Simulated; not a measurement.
# From formation energies to a reaction energy: K2TaO3

These are results of DFT PBE, scalar-relativistic, plane waves, PAW, not measurements. All cells share a 420 eV cutoff and Γ-centred k meshes spaced at most about 0.3 Å⁻¹ (about 0.25 or finer for metals, 2π included). No spin polarisation.

Energies over the elements count from the elements' standard structures at the same level (O₂ as a molecule), with no fitted energy shifts.

These are static total energies at zero pressure. Spin–orbit coupling, which can matter for Ta, is left out. In K2TaO3 P-6m2 an odd number of electrons in the primitive cell allows no gap without spin; a larger cell or a magnetic state could open one. A magnetic state wasn't ruled out in cells without spin, among them K2TaO3 P-6m2.

A trial structure of K2TaO3 (reached from: random cell; relaxed: space group P-6m2 (No. 187), a = 6.811 Å, c = 2.894 Å) has a formation energy of -1.810 eV/atom. At its composition the lowest mixture among the elements and 16 reference phases computed alike (known compounds that weren't computed, and may change it: Ta2O, Ta3O8) consists of these:

```json
{"phase": "K (solid)", "source": "element", "ΔE_f (eV/atom)": "-0.001"}
{"phase": "KTaO3 (Pm-3m)", "source": "COD", "ΔE_f (eV/atom)": "-2.658"}
```

The lowest database cell of K (-0.001) lies slightly below the reference, hence the non-zero entry.

Question: Write the balanced decomposition and find its energy per atom, per formula unit and per mole of formula units.

Answer: Balancing K, Ta and O gives K2TaO3 → K + KTaO3. The left side holds 6 atoms, and the products take 1/6 (K) and 5/6 (KTaO3) of them. The mixture therefore lies at 1/6 × (-0.001) + 5/6 × (-2.658) = -2.215 eV/atom. The reaction energy is -2.215 − (-1.810) = -0.405 eV/atom. Times 6 atoms that is -2.430 eV per K2TaO3, and times 96.485 it is -234 kJ per mole of K2TaO3. Decomposition is downhill, so the trial structure is unstable against this mixture.
